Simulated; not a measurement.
A starting guess for Si:

```
CELL_PARAMETERS angstrom
      3.84000     0.00000     0.00000
     -1.92000     3.32554     0.00000
      0.00000     0.00000    12.54139
ATOMIC_POSITIONS crystal
  Si 0.66667 0.33333 0.65625
  Si 0.66667 0.33333 0.84375
  Si 0.00000 0.00000 0.90625
  Si 0.00000 0.00000 0.09375
  Si 0.33333 0.66667 0.15625
  Si 0.33333 0.66667 0.34375
  Si 0.00000 0.00000 0.40625
  Si 0.00000 0.00000 0.59375
```

Problem. What pressure and largest force component does the unnamed program at the r²SCAN level (PAW) find here?

Solution. 0.7 GPa and 0.14 eV/Å.

Problem. Cell and atoms are relaxed under the start's symmetry. What changes?

Solution. The volume grows by 0.7 % and the energy changes by -1 meV/atom; space group P6_3/mmc. Structure at the end of this first relaxation, on a coarse k-mesh:
```
CELL_PARAMETERS angstrom
      3.84124     0.00000     0.00000
     -1.92062     3.32661     0.00000
      0.00000     0.00000    12.61891
ATOMIC_POSITIONS crystal
  Si 0.66667 0.33333 0.65589
  Si 0.66667 0.33333 0.84411
  Si 0.00000 0.00000 0.90678
  Si 0.00000 0.00000 0.09322
  Si 0.33333 0.66667 0.15589
  Si 0.33333 0.66667 0.34411
  Si 0.00000 0.00000 0.40678
  Si 0.00000 0.00000 0.59322
```

The start of the workflow was typed in or built on a structure type; the Crystallography Open Database copy checked does not list it. It is not the phase usual at ambient conditions (space group No. 227). The cell was relaxed with r²SCAN under the symmetry of its start; its stability against distortions is not shown here.

Potentials: the later of the program's two PAW sets.
